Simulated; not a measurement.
## Two-dimensional TiB, first-principles data

TiB:
```
CELL_PARAMETERS angstrom
      2.98796     0.00000     0.00000
     -1.49398     2.58765     0.00000
      0.00000     0.00000    32.00000
ATOMIC_POSITIONS crystal
  B  0.33333 0.66667 0.50000
  B  0.66667 0.33333 0.50000
  Ti 0.00000 0.00000 0.54838
  Ti 0.00000 0.00000 0.45162
```
Free-standing layer in the xy plane with vacuum along z and no interaction between images.

Method: DFT-r²SCAN+D4 with PAW potentials. Lattice and atoms are relaxed at this level; other levels are named.

**Structure**

```json
{
 "In-plane lattice": "a = 2.988 Å",
 "distance_between_the_outermost_nuclei": "3.10 Å"
}
```

**Electronic structure**

```json
{
 "electronic_character": "metallic",
 "work_function": "4.91 eV"
}
```

Space group P6/mmm (hexagonal MBene M2B2-type). The layer was typed in or built on a layer type; whether it exists free-standing was not checked. The r²SCAN+D4 relaxation kept the symmetry of its start; whether a distortion lowers the energy is not shown. No spin polarisation was allowed.

Potentials: the later of the program's two PAW sets.
